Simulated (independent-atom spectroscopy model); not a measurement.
**X-ray reflectivity of La₂O₃ / GaN**

Model calculation of the specular X-ray reflectivity by Parratt recursion with Névot-Croce roughness and Henke factors; no beam divergence or background; θ is the grazing angle of incidence, not 2θ. Photon energy 8047.8 eV; layers from the top.

```tsv
layer	density (g/cm³)	thickness (nm)	roughness of its top (nm)
La₂O₃	6.25	1.62	0.34
GaN	6.15	substrate	0.35
```

```
θ (°)  log₁₀ R
  0.1    -0.02
 0.15    -0.04
  0.2    -0.05
 0.25    -0.07
  0.3    -0.10
 0.35    -0.57
  0.4    -1.16
 0.45    -1.51
  0.5    -1.79
 0.55    -2.02
  0.6    -2.22
 0.65    -2.40
  0.7    -2.56
 0.75    -2.70
  0.8    -2.84
 0.85    -2.96
  0.9    -3.07
 0.95    -3.17
    1    -3.27
 1.05    -3.36
  1.1    -3.45
 1.15    -3.53
  1.2    -3.61
 1.25    -3.68
  1.3    -3.75
 1.35    -3.82
  1.4    -3.88
 1.45    -3.95
  1.5    -4.01
 1.55    -4.07
  1.6    -4.13
 1.65    -4.19
  1.7    -4.25
 1.75    -4.31
  1.8    -4.37
 1.85    -4.43
  1.9    -4.49
 1.95    -4.55
    2    -4.61
 2.05    -4.67
  2.1    -4.74
 2.15    -4.80
  2.2    -4.86
 2.25    -4.93
  2.3    -4.99
 2.35    -5.06
  2.4    -5.12
 2.45    -5.19
  2.5    -5.26
 2.55    -5.33
  2.6    -5.40
 2.65    -5.47
  2.7    -5.54
 2.75    -5.61
  2.8    -5.68
 2.85    -5.75
  2.9    -5.82
 2.95    -5.90
    3    -5.97
 3.05    -6.04
```

The reflectivity stays below one half from 0.35° on. Away from its ends the grid shows no minima deeper than 0.02 in log₁₀ R, and log₁₀ R is -6.0 at 3.05°.
